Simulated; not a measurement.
# antifluorite-structured Ac2Te

Level of theory: DFT, PBEsol, scalar-relativistic, no spin polarisation; plane waves to 600 eV with PAW datasets, Γ-centred 8×8×8 mesh, 0.05 eV Gaussian smearing. The datasets are the program's generated set soft_2.

```
Ac Te
1.0
     0.00000    3.88549    3.88549
     3.88549    0.00000    3.88549
     3.88549    3.88549    0.00000
Ac Te
2 1
Cartesian
  1.9427 1.9427 1.9427
  5.8282 5.8282 5.8282
  0.0000 0.0000 0.0000
```

The structure was built from a prototype; whether the compound forms in it isn't claimed.

The run above is the reference. The same cell was run again with other input settings; several of them aren't fit for production, so the rows show the settings' effect and aren't properties of the material.

| keys changed | outcome | ΔE (meV/atom) | P (GPa) | gap on the mesh (eV) | cell moment (μB) | largest force component (eV/Å) | SCF iterations | rough core-seconds | new warnings |
| --- | --- | --- | --- | --- | --- | --- | --- | --- | --- |
| none (reference) | converged | 0.0 | 0.0 | metal | – | 0.000 | – | – | – |
| kpoints.mp_grid.grid: [8, 8, 8] → [12, 12, 12]; accuracy: "high" | converged | 0.9 | 0.0 | metal | – | 0.000 | 10 | 40 | – |
| scf.occupations.method: "gaussian" → "fermi_dirac"; scf.occupations.width: 0.05 → 0.3 | converged | -18.6 | 0.9 | metal | – | 0.000 | 8 | 14 | – |
| hamiltonian.dispersion: "d3bj"; basis.ecutrho_ratio: 5 → 12; scf.occupations.width: 0.05 → 0.2 | converged | – | -5.2 | metal | – | 0.000 | 8 | 22 | – |
| scf.mixing.algorithm: "msr1"; scf.mixing.beta: 0.7; hamiltonian.xc: "pbesol" → "revpbe"; basis.ecutwfc: 600 → "550 eV" | converged | – | 3.0 | metal | – | 0.000 | 8 | 12 | cutoff below recommended |
| hamiltonian.xc: "pbesol" → "lda" | converged | – | -1.0 | metal | – | 0.000 | 7 | 12 | – |
| scf.convergence.dr2_threshold: 1e-09; hamiltonian.xc: "pbesol" → "r2scan" | converged | – | 2.2 | metal | – | 0.000 | 11 | 30 | stress scf threshold loose |
| scf.initial_density.chi_scale: 0.3 | converged | 0.0 | 0.0 | metal | – | 0.000 | 9 | 18 | – |

ΔE is the energy with the smearing extrapolated to zero. It is left out where the change alters the Hamiltonian or the spin treatment. The varied runs start from atomic densities (corrected by the program's trained start where that serves), with the default search for lower states unless a row changes it.

Question: What happens with these changes: scf.occupations.method: "gaussian" → "methfessel_paxton"; scf.occupations.width: 0.05 → 0.15?

Answer: outcome converged, ΔE (meV/atom) -0.2, P (GPa) 0.0, gap on the mesh (eV) metal, largest force component (eV/Å) 0.000, SCF iterations 8, rough core-seconds 14.

Changing scf.initial_density.chi_scale only steers the path to self-consistency, so the energy stays within 0.5 meV/atom.

The pair part of a dispersion correction pulls inward (a three-body part mostly pushes out), and in metals and ionic crystals with large ions it often overbinds.

Of the reference: Spin–orbit coupling, which matters for such heavy elements, is left out.

Hardware used for the timed runs behind this: 4 threads of Arm Neoverse V1. The hosts were shared, and the program was a development build.
